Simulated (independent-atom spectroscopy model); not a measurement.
# X-ray reflectivity of MgF₂ / MgO

Calculated: specular X-ray reflectivity by Parratt recursion with Névot-Croce roughness and Henke factors; no beam divergence or background; θ is the grazing angle of incidence, not 2θ. Photon energy 6930.3 eV; layers from the top.

| layer | density (g/cm³) | thickness (nm) | roughness of its top (nm) |
| --- | --- | --- | --- |
| MgF₂ | 2.69 | 34.5 | 0.41 |
| MgO | 3.58 | substrate | 0.25 |

(θ (°), log₁₀ R): (0.080, 0.00), (0.110, 0.00), (0.140, -0.01), (0.170, -0.01), (0.200, -0.01), (0.230, -0.02), (0.260, -0.03), (0.290, -0.35), (0.320, -0.22), (0.350, -2.50), (0.380, -1.29), (0.410, -1.32), (0.440, -1.93), (0.470, -2.44), (0.500, -1.92), (0.530, -1.94), (0.560, -2.38), (0.590, -2.97), (0.620, -2.51), (0.650, -2.37), (0.680, -2.59), (0.710, -3.18), (0.740, -3.15), (0.770, -2.79), (0.800, -2.80), (0.830, -3.14), (0.860, -3.69), (0.890, -3.33), (0.920, -3.09), (0.950, -3.18), (0.980, -3.62), (1.010, -3.98), (1.040, -3.53), (1.070, -3.37), (1.100, -3.53), (1.130, -4.03), (1.160, -4.17), (1.190, -3.74), (1.220, -3.63), (1.250, -3.85)

The reflectivity stays below one half from 0.35° on. Away from its ends the grid shows 8 minima deeper than 0.02 in log₁₀ R, and log₁₀ R is -3.8 at 1.25°.
